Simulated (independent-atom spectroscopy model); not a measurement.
## Ba₂ZnP₂: X-ray fluorescence

Material: Ba₂ZnP₂, density 4.723 g/cm³ (from a cell in the Crystallography Open Database). Calculated with the Sherman equation for a thick sample under monochromatic light: primary fluorescence only, ideal detector. Only a fixed set of main lines is modelled (Kα, Kβ; from Sc Lℓ, Lη, Lα, Lβ1-4,6,15, Lγ1-3; from Gd Mα and Mβ, which are rough), and Siegbahn partners within 80 eV are merged at their weighted mean. Lines under 1 keV or 0.3 % are left out.

Conditions: 22.163 keV photons, incidence 45°, take-off 45° from the surface.

```
energy (keV)  assignment  relative intensity  depth (μm)
       3.954       Ba Lℓ                0.52         3.2
       4.465    Ba Lα1,2                18.1         4.3
       4.827      Ba Lβ1                13.1         5.2
       4.897    Ba Lβ3,4                 9.2         5.4
       5.157   Ba Lβ2,15                 4.1         6.1
       5.531      Ba Lγ1                 1.4         3.3
       5.804    Ba Lγ2,3                 1.1         2.9
       8.631    Zn Kα1,2               100.0         6.7
       9.572    Zn Kβ1,3                17.5         8.5
```

The depth is the 1/e sampling depth of each line in this geometry.

No peak is listed for P: its lines are not excited, lie outside the range or fall under the cut.
